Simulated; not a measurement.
# Computed properties of ZrO$_{2}$

ZrO$_{2}$:
```
CELL_PARAMETERS angstrom
      5.25661     0.00000     0.00000
      0.00000     5.05004     0.00000
      0.00000     0.00000     5.07030
ATOMIC_POSITIONS crystal
  Zr 0.96865 0.73278 0.75268
  Zr 0.03135 0.26722 0.25268
  Zr 0.46865 0.26722 0.75268
  Zr 0.53135 0.73278 0.25268
  O  0.63284 0.92996 0.89133
  O  0.36716 0.07004 0.39133
  O  0.13284 0.07004 0.89133
  O  0.86716 0.92996 0.39133
  O  0.76795 0.46181 0.99999
  O  0.23205 0.53819 0.49999
  O  0.26795 0.53819 0.99999
  O  0.73205 0.46181 0.49999
```

Space group Pca2_1 (No. 29); conventional cell a = 5.257 Å, b = 5.050 Å, c = 5.070 Å, α = β = γ = 90.00°.

Method: the unnamed program at the PBEsol level (PAW). The cell and atoms are relaxed at this level. Other levels are named where they apply.

Cell and energy:

```json
{
 "volume_per_atom": "11.22 Å³",
 "density": "6.08 g/cm³",
 "Formation energy from the elements (no fitted shifts)": "-3.46 eV/atom"
}
```

Electronic structure:

```json
{
  "band_gap": "3.86 eV (indirect)",
  "valence_band_maximum": "at Γ",
  "conduction_band_minimum": "off the standard path, at k = (0.255, 0.417, 0.375) in fractions of the reciprocal vectors",
  "smallest_direct_gap_on_the_standard_path": "3.97 eV",
  "electron_effective_mass": "1.2, 2.1, 3.3 mₑ (principal values)",
  "hole_effective_mass": "1.0 along x, 1.9 along z (mₑ)",
  "HSE06 gap on the PBEsol cell": "5.54 eV",
  "Gap with spin–orbit coupling": "3.84 eV"
}
```

Mechanics:

```json
{
 "Elastic constants (relaxed ions, GPa)": "C11 = 369, C22 = 376, C33 = 364, C12 = 147, C13 = 113, C23 = 126, C44 = 82.3, C55 = 85.5, C66 = 122",
 "mechanical_stability": "stable (all eigenvalues of C positive)",
 "hill_bulk_and_shear_moduli": "209 and 104 GPa",
 "Young's modulus": "268 GPa",
 "Poisson's ratio": "0.29",
 "debye_temperature_from_the_elastic_constants": "614 K",
 "Piezoelectric stress constants (proper, relaxed ions, C/m²)": "e15 = -0.26, e24 = 0.77, e31 = -1.55, e32 = -1.79, e33 = -1.56"
}
```

Dielectric response:

```json
{
 "Electronic dielectric constant ε∞ (DFPT)": "5.42 (xx), 5.73 (yy), 5.43 (zz)",
 "Static dielectric constant ε0 (ions relaxed, cell fixed)": "22.6 (xx), 28.8 (yy), 27.2 (zz)",
 "Born charges (a third of the trace)": "Zr +5.40, O -2.75 to -2.66 e"
}
```

Phonons:

```json
{
 "Highest zone-centre frequency (without LO–TO term)": "711 cm^-1",
 "zone_centre_stability": "no imaginary mode at Γ"
}
```

The PBEsol relaxation kept the symmetry of its start. No spin polarisation was allowed. Signs of piezoelectric constants follow the polarity of the cell as given. The references are the lowest solids computed at this level, not always the standard phases (solids in place of the gases). Scalar-relativistic: spin–orbit coupling is off unless named, which matters more the heavier the elements.

Potentials: the later of the program's two PAW sets.
